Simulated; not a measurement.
SrI$_{2}$:
```cif
data_I8Sr4
_chemical_formula_sum 'Sr4 I8'
_space_group_name_H-M_alt 'Pnma'
_space_group_IT_number 62
_space_group_name_Hall '-P 2ac 2n'
_cell_length_a 12.47628
_cell_length_b 4.97760
_cell_length_c 8.48165
_cell_angle_alpha 90.000
_cell_angle_beta 90.000
_cell_angle_gamma 90.000
loop_
_atom_site_label
_atom_site_type_symbol
_atom_site_symmetry_multiplicity
_atom_site_Wyckoff_symbol
_atom_site_fract_x
_atom_site_fract_y
_atom_site_fract_z
_atom_site_occupancy
Sr1 Sr 4 c 0.16977 0.25000 0.12923 1
I1 I 4 c 0.39291 0.25000 0.37389 1
I2 I 4 c 0.12334 0.75000 0.37867 1
```

Relaxed at zero pressure with the unnamed program at the r²SCAN level (PAW).

Q: The volume is lowered by 6 % and shape and atoms relax at that volume. What pressure results, and how do the axes share the change?

A: 1.2 GPa; a -1.8 %, b -3.0 %, c -1.4 %; the energy rises by 9 meV/atom.

Q: The gap sampled on the k-mesh is 4.27 eV before. And after?

A: 4.15 eV.

Q: Give the new structure.

A: 
Space group Pnma (No. 62); a = 12.2525 Å, b = 4.8301 Å, c = 8.3664 Å, α = 90.00°, β = 90.00°, γ = 90.00°

```tsv
atom	site	symmetry	x	y	z
Sr	4c	.m.	0.1723	0.2500	0.1303
I	4c	.m.	0.3934	0.2500	0.3718
I	4c	.m.	0.1173	0.7500	0.3830
```

The phase is kept; no other phase was compared at this pressure.

The first step of the workflow began from a Materials Project structure, measured or hypothetical; the Crystallography Open Database files this formula in space group No. 62, but the cells were not matched. Whether it is the stable phase at ambient conditions was not checked. Symmetry was held in the r²SCAN relaxation; whether a distortion lowers the energy is not shown. Spin–orbit coupling is left out wherever it is not named.

Potentials: the later of the program's two PAW sets.
